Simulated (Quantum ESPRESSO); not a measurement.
Field gradients of Cs2LiLaCl6 from PBE PAW (JTH datasets; density from pw.x of a modified build of Quantum ESPRESSO, gradients reconstructed from it by a script). The input of pw.x:

```
&CONTROL
  calculation = 'scf'
  prefix = 'x'
  pseudo_dir = './pseudo'
  outdir = './out'
  tprnfor = .true.
/
&SYSTEM
  ibrav = 0
  nat = 10
  ntyp = 4
  ecutwfc = 60
  ecutrho = 240
  occupations = 'fixed'
  nbnd = 41
/
&ELECTRONS
  conv_thr = 1e-11
/
ATOMIC_SPECIES
Cs 132.905 Cs.GGA_PBE-JTH.UPF
Li 6.940 Li.GGA_PBE-JTH.UPF
La 138.905 La.GGA_PBE-JTH.UPF
Cl 35.450 Cl.GGA_PBE-JTH.UPF
CELL_PARAMETERS angstrom
    0.000000000000     5.427375000000     5.427375000000
    5.427375000000     0.000000000000     5.427375000000
    5.427375000000     5.427375000000     0.000000000000
ATOMIC_POSITIONS crystal
Cs     0.750000000000     0.750000000000     0.750000000000
Cs     0.250000000000     0.250000000000     0.250000000000
Li     0.500000000000     0.500000000000     0.500000000000
La     0.000000000000     0.000000000000     0.000000000000
Cl     0.743840000000     0.256160000000     0.256160000000
Cl     0.256160000000     0.743840000000     0.743840000000
Cl     0.256160000000     0.743840000000     0.256160000000
Cl     0.743840000000     0.256160000000     0.743840000000
Cl     0.256160000000     0.256160000000     0.743840000000
Cl     0.743840000000     0.743840000000     0.256160000000
K_POINTS automatic
4 4 4 0 0 0
```
Geometry: a computed entry of the Materials Project; it was not checked against measured cells. It is Cs2LiLaCl6 in Fm-3m; whether this form has been observed was not checked. Stability against distortions was not tested. The run has no spin polarisation.

Vzz is the sum of three terms, each taken along its main axis: the smooth valence density, the ions (nucleus and frozen core) with the augmentation charges of all other spheres, and the all-electron minus smooth density in the atom's own sphere. The split hangs on the datasets.  Cores are frozen. Against all-electron runs on small test molecules, this scheme's |Vzz| missed by −3 to −9 % on Cl.

| site | smooth valence density | ions and other spheres | own sphere | Vzz (a.u.) |
|---|---|---|---|---|
| Cl (atoms 5, 6, 7, 8, 9, 10) | -0.170 | 0.186 | [?] | [?] |

Question: What belongs in the gaps?

Answer: 
- Cl (atoms 5, 6, 7, 8, 9, 10), own sphere: 0.297
- Cl (atoms 5, 6, 7, 8, 9, 10), Vzz (a.u.): 0.314
